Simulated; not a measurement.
Relaxed ZrSe2 (CdI2 type):

```yaml
crystal:
  lattice:
    - [3.73512, 0.00000, 0.00000]
    - [-1.86756, 3.23471, 0.00000]
    - [0.00000, 0.00000, 6.03104]
  atoms:
    - { symbol: Zr, position: [0.00000, 0.00000, 0.00000] }
    - { symbol: Se, position: [0.33333, 0.66667, 0.26509] }
    - { symbol: Se, position: [0.66667, 0.33333, 0.73491] }
```

In each cell atom 1 (Zr, nearest neighbour Se at 2.684 Å; its periodic images, 3.7 Å or more away, move with it) moves by s·(0.577, 0.577, 0.577) (along Cartesian [111]), the rest being held.

The numbers are results of PBE-D3(BJ) (plane waves to 420 eV, PAW, scalar-relativistic), not measurements. k mesh 12×12×6 (Γ-centred), Fermi-Dirac smearing 0.05 eV. E stands for the smeared free energy. With partly filled bands, energies and forces of such displacements shift with the k mesh and the smearing. At this level the bands of ZrSe2 touch or barely overlap; measurements give the solid a gap. The PAW data are the program's earlier set. ZrSe2 is run without spin polarisation. ZrSe2 was relaxed with its symmetry unable to fall. The zero of ΔE is the undisplaced structure.

Successive frames, forces in eV/Å:

| frame | ΔE (meV/cell) | F on Zr1 | F on Se2 | F on Se3 |
|---|---|---|---|---|
| s = 0.000 Å | 0 | (0.000, 0.000, 0.000) | (0.000, 0.000, 0.000) | (0.000, 0.000, 0.000) |
| s = -0.108 Å | 36 | (0.166, 0.187, 0.845) | (-0.061, -0.041, -0.374) | (-0.105, -0.146, -0.471) |
| s = -0.216 Å | 156 | (0.379, 0.543, 1.801) | (-0.111, -0.059, -0.697) | (-0.268, -0.484, -1.104) |

Q: What are the energy and the forces in the next frame, s = -0.324 Å?

A: ΔE (meV/cell) = 386.

```json
[
 {"atom": "Zr1", "Fx": "0.630", "Fy": "1.153", "Fz": "2.921"},
 {"atom": "Se2", "Fx": "-0.167", "Fy": "-0.091", "Fz": "-0.994"},
 {"atom": "Se3", "Fx": "-0.464", "Fy": "-1.062", "Fz": "-1.926"}
]
```

(For displaced atoms, the force is minus the slope of the energy, and its curvature is a force constant, which sets phonon frequencies.)
